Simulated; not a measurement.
hypothetical Sc (diamond)

```
CELL_PARAMETERS angstrom
      0.00000     6.49935     6.49935
      3.24968     3.24968     6.49935
      3.24968     3.24968     0.00000
ATOMIC_POSITIONS crystal
  Sc 0.00000 0.25000 0.25000
  Sc 0.50000 0.25000 0.25000
  Sc 0.00000 0.00000 0.00000
  Sc 0.50000 0.00000 0.00000
```

The atoms are displaced by Q × the pattern below (from a DFPT mode at X = (0.5, 0.5, 0.0), largest move 1; Q in Å), at fixed cell. It is one choice among 2 degenerate patterns. (q is in reciprocal vectors of the primitive cell; the cell shown is doubled to hold the pattern.)

```
atom       x       y      z
----  ------  ------  -----
Sc1   -0.511   0.860  0.000
Sc2    0.511  -0.860  0.000
Sc3   -0.860   0.511  0.000
Sc4    0.860  -0.511  0.000
```

Method: PBE (plane waves to 420 eV, PAW, scalar-relativistic). k mesh 12×12×12 (Γ-centred), Fermi-Dirac smearing 0.05 eV. E stands for the smeared free energy. With partly filled bands, energies and forces of such displacements shift with the k mesh and the smearing. Sc is run without spin polarisation. Sc was placed on the diamond prototype; in this space group it isn't among the measured cells at hand, so it is a hypothetical phase, unless it forms under other conditions; the measured ambient cells at hand have space group No. 194. Sc was relaxed with its symmetry unable to fall, and other modes at X are imaginary, so the undisplaced structure is a saddle point, not a minimum. ΔE is measured from the undisplaced structure. The last digit holds for this mesh only.

```tsv
Q (Å)	ΔE (meV/cell)
-0.1000	78.8
-0.0833	54.9
-0.0667	35.3
-0.0500	19.9
-0.0333	withheld
-0.0167	2.2
0.0000	0.0
0.0167	2.2
0.0333	withheld
0.0500	19.9
0.0667	35.3
0.0833	54.9
0.1000	78.8
```

Question: Fit an even polynomial form (powers 2, 4) to the given rows and predict ΔE at Q = -0.0333.

Answer: Least squares on the 11 given rows: ΔE = (7982)·Q² + (-10150)·Q⁴, in meV/cell with Q in Å; root-mean-square residual 0.01 meV/cell. At -0.0333 the fit gives 8.8 meV/cell; the calculation gives 8.9 meV/cell, so the two agree within the rounding of Q and ΔE. The quadratic term alone would give 8.9 meV/cell.

(A displaced cell: forces are minus the slopes of the energy, force constants its curvatures, and phonons follow from these.)
